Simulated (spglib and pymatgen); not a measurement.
This cell was written in a non-standard basis with a shifted origin.

```
CELL_PARAMETERS angstrom
      0.00000     0.00000     6.40422
      3.86860    -3.86860     0.00000
      1.93430     1.93430    -9.60633
ATOMIC_POSITIONS crystal
  C  0.32516 0.62253 0.22171
  C  0.52094 0.62253 0.22171
  C  0.82516 0.12253 0.22171
  C  0.02094 0.12253 0.22171
  Ca 0.42305 0.12253 0.22171
  Ca 0.92305 0.62253 0.22171
```

Q: Reduce this cell to its standard setting and name the space group.

A: Tetragonal, point group 4/mmm, Pearson symbol tI6; the primitive cell holds 3 atoms. Sites, in one of the equivalent choices of origin:

Space group I4/mmm (No. 139); a = 3.8686 Å, b = 3.8686 Å, c = 6.4042 Å, α = 90.00°, β = 90.00°, γ = 90.00°

| atom | site | symmetry | x | y | z |
|---|---|---|---|---|---|
| Ca | 2a | 4/mmm | 0.0000 | 0.0000 | 0.0000 |
| C | 4e | 4mm | 0.0000 | 0.0000 | 0.4021 |

Structure: Materials Project mp-2482, relaxed with DFT. (spglib and pymatgen; tolerance 0.01 Å.)
